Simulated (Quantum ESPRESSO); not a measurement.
How field gradients follow strain in Cs$_{2}$NaLaCl$_{6}$ (Fm-3m)

```
Cs2LaNaCl6
1.0
    0.00000     5.57955     5.57955
    5.57955     0.00000     5.57955
    5.57955     5.57955     0.00000
Cs Na La Cl
2 1 1 6
Direct
  0.75000   0.75000   0.75000
  0.25000   0.25000   0.25000
  0.50000   0.50000   0.50000
  0.00000   0.00000   0.00000
  0.75122   0.24878   0.24878
  0.24878   0.75122   0.75122
  0.24878   0.75122   0.24878
  0.75122   0.24878   0.75122
  0.24878   0.24878   0.75122
  0.75122   0.75122   0.24878
```
Geometry: a computed entry of the Materials Project; it was not checked against measured cells. It is Cs2NaLaCl6 in Fm-3m; whether this form has been observed was not checked. Stability against distortions was not tested. The run has no spin polarisation.

Isotropic strain: all lattice vectors are scaled together, so the volume changes by about three times as much; fractional positions kept.

Method: field gradients by a PBE PAW density (pw.x of a modified build of Quantum ESPRESSO, JTH datasets) with the all-electron reconstruction of Petrilli and co-workers, 30 Ha, k-mesh 4×4×4 through Γ. Values are those of the named site's first atom. Cores are frozen. Against all-electron runs on small test molecules, this scheme's |Vzz| missed by −3 to −9 % on Cl. Cs, Na, La had no test against all-electron runs. Spin–orbit coupling is left out, a limit on Cs, La. Static lattice: thermal averaging is not included.

Unchanged cell: Vzz Cl (a.u.) = 0.227.

Task: How do these values move along the path (lattice scale factor: 0.98, 1.02)?

Result: 
| lattice scale factor | Vzz Cl (a.u.) |
|---|---|
| 0.98 | 0.138 |
| 1 | 0.227 |
| 1.02 | 0.310 |
